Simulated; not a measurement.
TiPbO3 (tetragonal-perovskite type, space group P4mm)

```
CELL_PARAMETERS angstrom
      3.84262     0.00000     0.00000
      0.00000     3.84262     0.00000
      0.00000     0.00000     4.48585
ATOMIC_POSITIONS crystal
  Ti 0.50000 0.50000 0.47505
  Pb 0.00000 0.00000 0.02357
  O  0.50000 0.50000 0.86318
  O  0.50000 0.00000 0.37210
  O  0.00000 0.50000 0.37210
```

The relaxed cell is deformed in two ways at once: its volume V is scaled, and at that volume it is stretched along z (the c axis of the conventional cell) so that c/a changes. Fractional atomic positions are held.

Computed with r2SCAN (plane waves to 500 eV, PAW, scalar-relativistic). k mesh 9×9×8 (Γ-centred), Fermi-Dirac smearing 0.05 eV. Compression counts positive. Points where atoms come too close for the PAW data are left out (x in tables, blank in figures). As the atoms are clamped, bonds stretch with the cell, which overstates energies and stresses. Spin-orbit coupling is left out, though Pb is heavy. The PAW data are the program's earlier set. TiPbO3 is run without spin polarisation. TiPbO3 was relaxed with its symmetry unable to fall.

At one point of the scan the stress tensor (GPa) is:

```
    8.5      0.0      0.0
    0.0      8.5      0.0
    0.0      0.0     -3.3
```

Task: Which point is it?
A. V/V₀ = 0.980, (c/a)/(c/a)₀ = 1.080
B. V/V₀ = 1.020, (c/a)/(c/a)₀ = 1.040
C. V/V₀ = 1.020, (c/a)/(c/a)₀ = 1.080
D. V/V₀ = 0.960, (c/a)/(c/a)₀ = 1.040

Result: A, V/V₀ = 0.980, (c/a)/(c/a)₀ = 1.080

(A scan under strain: stresses follow from slopes of the energy per volume, elastic moduli from its curvatures.)
